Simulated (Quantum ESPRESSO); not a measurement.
Electric field gradients in Rb2GeF6 (changed cell)

```xyz
9
Lattice="5.8186 0.0000 0.0000 -2.9093 5.0390 0.0000 0.0000 0.0000 4.7497" Properties=species:S:1:pos:R:3 pbc="T T T"
Rb     0.0000     3.3593     3.3176
Rb     2.9093     1.6797     1.4322
Ge     0.0000     0.0000     0.0000
F      4.5196     0.7499     3.7718
F     -1.6104     4.2891     0.9779
F      2.9093     3.5392     3.7718
F      0.0000     1.4999     0.9779
F      1.2989     0.7499     3.7718
F      1.6104     4.2891     0.9779
```
The cell was made here from a computed Materials Project entry: F4 and its equivalents moved by 0.04 Å along (0.04, -0.02, 1.00), space group kept. The parent is Rb2GeF6 in P-3m1; whether this form has been observed was not checked. Stability against distortions was not tested.

Computed: field gradients by a PBE PAW density (pw.x of a modified build of Quantum ESPRESSO, JTH datasets) with the all-electron reconstruction of Petrilli and co-workers, 22.5 Ha, k-mesh 5×5×5 through Γ.

| site | site symmetry | Vzz (a.u.) | η_Q | ∣C_Q∣ (MHz) |
|---|---|---|---|---|
| Rb (atoms 1, 2) | 3m | 0.103 | 0.00 | 6.71 (⁸⁵Rb) |
| Ge (atom 3) | -3m | 0.199 | 0.00 | 9.18 (⁷³Ge) |
| F (atoms 4, 5, 6, 7, 8, 9) | m | 1.369 | 0.07 | – |

Quadrupole moments taken as inputs (sizes, barn, from the tables of PySCF and pymatgen): ⁸⁵Rb 0.276, ⁷³Ge 0.196.

Convention: |Vzz| is the largest principal value, η_Q = (Vxx − Vyy)/Vzz, |C_Q| = |eQVzz/h|. Cores are frozen. Against all-electron runs on small test molecules, this scheme's |Vzz| missed by −6 to +4 % (−29 % in KF) on F. Rb, Ge had no test against all-electron runs. Static lattice: thermal averaging is not included.
